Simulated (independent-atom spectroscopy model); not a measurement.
# BaGaSi: photoelectron survey

Material: BaGaSi, density 4.845 g/cm³ (from a DFT-relaxed cell). Peak areas are calculated for a homogeneous solid (computed cross sections, dipole angular factors, TPP-2M paths, tabulated binding energies of the elements, no chemical shifts). The TPP-2M gap parameter is set to 0, which shortens the paths if the solid is an insulator. Listed are full shells bound by more than 14 eV, with kinetic energy above 150 eV and area above 1 % of the strongest (a doublet is listed only if both partners pass the cuts on binding and kinetic energy, and then whole if its stronger partner passes 1 %); Auger lines and the 2s levels of N, O and F are left out, and shallow levels are bands in real solids.

Conditions: photon energy 1253.6 eV, 45° between source and analyser.

```
binding energy (eV)  assignment  relative intensity
               14.8    Ba 5p3/2                 2.5
               17.0    Ba 5p1/2                 1.3
               18.7       Ga 3d                 9.9
               30.3       Ba 5s                 1.2
               89.9    Ba 4d5/2                24.4
               92.6    Ba 4d3/2                16.8
               99.2    Si 2p3/2                 4.5
               99.8    Si 2p1/2                 2.3
              100.0    Ga 3p3/2                14.0
              103.5    Ga 3p1/2                 7.3
              149.7       Si 2s                 5.7
              159.5       Ga 3s                 6.3
              178.6    Ba 4p3/2                15.3
              192.0    Ba 4p1/2                 7.3
              253.5       Ba 4s                 5.7
              780.5    Ba 3d5/2               100.0
              795.7    Ba 3d3/2                67.6
```
